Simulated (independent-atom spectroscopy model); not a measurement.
Cd₃Cl₂O₂: electron backscattering and penetration

Material: Cd₃Cl₂O₂, density 5.585 g/cm³ (from a DFT-relaxed cell). Monte Carlo simulation with 6000 electron tracks, free-atom Dirac elastic cross sections and the Joy-Luo stopping power; no straggling, secondaries or channelling.

Beam tilt 0° from the normal.

```
beam (keV)  backscatter coefficient  mean exit energy / beam energy  depth holding 99 % of tracks (nm)  median deposition depth (nm)  radius holding 90 % of exits (nm)
         2                     0.34                            0.71                                 50                            15                                 22
        10                     0.34                            0.71                                550                           160                                280
        15                     0.34                            0.71                               1000                           320                                560
```

Run: 0.83 s of CPU time on 1 thread of Intel(R) Xeon(R) Processor @ 2.60GHz (shared host), peak memory 0.87 GiB.
